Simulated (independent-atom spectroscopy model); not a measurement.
## X-ray reflectivity of Au / ZrN / Ga₂O₃ / SrTiO₃

Calculated: specular X-ray reflectivity by Parratt recursion with Névot-Croce roughness and Henke factors; no beam divergence or background; θ is the grazing angle of incidence, not 2θ. Photon energy 8047.8 eV; layers from the top.

```
 layer  density (g/cm³)  thickness (nm)  roughness of its top (nm)
    Au            19.21            28.1                       0.76
   ZrN             6.33            4.84                       0.34
 Ga₂O₃             5.68            55.6                        0.6
SrTiO₃             5.12       substrate                        0.7
```

(θ (°), log₁₀ R): (0.060, -0.01), (0.070, -0.01), (0.080, -0.01), (0.090, -0.02), (0.100, -0.02), (0.110, -0.02), (0.120, -0.02), (0.130, -0.02), (0.140, -0.03), (0.150, -0.03), (0.160, -0.03), (0.170, -0.03), (0.180, -0.03), (0.190, -0.04), (0.200, -0.04), (0.210, -0.04), (0.220, -0.04), (0.230, -0.04), (0.240, -0.05), (0.250, -0.05), (0.260, -0.05), (0.270, -0.05), (0.280, -0.06), (0.290, -0.06), (0.300, -0.06), (0.310, -0.07), (0.320, -0.07), (0.330, -0.07), (0.340, -0.07), (0.350, -0.08), (0.360, -0.08), (0.370, -0.09), (0.380, -0.09), (0.390, -0.10), (0.400, -0.10), (0.410, -0.11), (0.420, -0.11), (0.430, -0.12), (0.440, -0.12), (0.450, -0.13), (0.460, -0.14), (0.470, -0.15), (0.480, -0.16), (0.490, -0.18), (0.500, -0.19), (0.510, -0.21), (0.520, -0.24), (0.530, -0.28), (0.540, -0.32), (0.550, -0.38), (0.560, -0.46), (0.570, -0.56), (0.580, -0.63), (0.590, -0.69), (0.600, -0.75), (0.610, -0.84), (0.620, -0.96), (0.630, -1.08), (0.640, -1.15), (0.650, -1.17)

The reflectivity stays below one half from 0.54° on. Away from its ends the grid shows no minima deeper than 0.02 in log₁₀ R, and log₁₀ R is -1.2 at 0.65°.
